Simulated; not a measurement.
A starting guess for C:

```
CELL_PARAMETERS angstrom
      2.56000     0.00000     0.00000
      0.00000     2.56000     0.00000
      0.00000     0.00000     5.98000
ATOMIC_POSITIONS crystal
  C  0.00000 0.00000 0.75000
  C  0.00000 0.00000 0.25000
  C  0.50000 0.00000 0.88712
  C  0.50000 0.00000 0.11288
  C  0.00000 0.50000 0.38712
  C  0.00000 0.50000 0.61288
```

Task: What pressure and largest force component does PBE in a plane-wave PAW code find here?

Result: 8.7 GPa and 0.68 eV/Å.

Task: Cell and atoms are relaxed under the start's symmetry. What changes?

Result: The volume grows by 3.1 % and the energy changes by -8 meV/atom; space group P4_2/mmc. Structure at the end of this first relaxation, on a coarse k-mesh:
```
CELL_PARAMETERS angstrom
      2.59560     0.00000     0.00000
      0.00000     2.59560     0.00000
      0.00000     0.00000     5.99457
ATOMIC_POSITIONS crystal
  C  0.00000 0.00000 0.75000
  C  0.00000 0.00000 0.25000
  C  0.50000 0.00000 0.88805
  C  0.50000 0.00000 0.11195
  C  0.00000 0.50000 0.38805
  C  0.00000 0.50000 0.61195
```

The start of the workflow was typed in or built on a structure type; neither database checked (COD, Materials Project) lists it. It is not the phase usual at ambient conditions (space group No. 194, 227). The PBE relaxation kept the symmetry of its start; its stability against distortions is not shown here.

Potentials: the later of the program's two PAW sets.
